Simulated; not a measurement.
## Is this CaSb3 stable against decomposition?

Level of theory: DFT PBE, scalar-relativistic, plane waves, PAW. All cells share a 420 eV cutoff and Γ-centred k meshes spaced at most about 0.3 Å⁻¹ (about 0.25 or finer for metals, 2π included). No spin polarisation.

Energies over the elements count from the elements' standard structures at the same level, with no fitted energy shifts.

These are static total energies at zero pressure. These runs have no spin–orbit coupling, which can matter for Sb.

The competitors are the elements and 4 reference phases of this chemical system (from databases or known types: Ca11Sb10, Ca2Sb, Ca5Sb3, CaSb2), relaxed at the same level; other known phases may be missing.

The candidate was reached from: random cell.

```yaml
crystal:
  lattice:
    - [6.30702, 0.00000, 0.00000]
    - [-3.15351, 5.46204, 0.00000]
    - [0.00000, 0.00000, 3.38274]
  atoms:
    - { symbol: Ca, position: [0.00000, 0.00000, 0.00000] }
    - { symbol: Sb, position: [0.50000, 0.00000, 0.50000] }
    - { symbol: Sb, position: [0.00000, 0.50000, 0.50000] }
    - { symbol: Sb, position: [0.50000, 0.50000, 0.50000] }
```

The lowest competing mixture at this composition:

```tsv
phase	space group	source	share of atoms	ΔE_f (eV/atom)
Sb	-	element	0.2500	-0.0015
CaSb2	P2_1/m (No. 11)	Materials Project	0.7500	-0.619
```

The lowest database cell of Sb (-0.0015) lies slightly below the reference, hence the non-zero entry.

Question: What are the hull's energy here, the candidate's formation energy and its margin?

Answer: The hull lies at -0.465 eV/atom, the weighted sum of the last column. The candidate has -0.290 eV/atom, which is 175 meV/atom above it. The candidate matches no cell in the subsets of the Crystallography Open Database and the Materials Project at hand. It is metastable at best. Whether it is a true minimum wasn't tested by phonons.
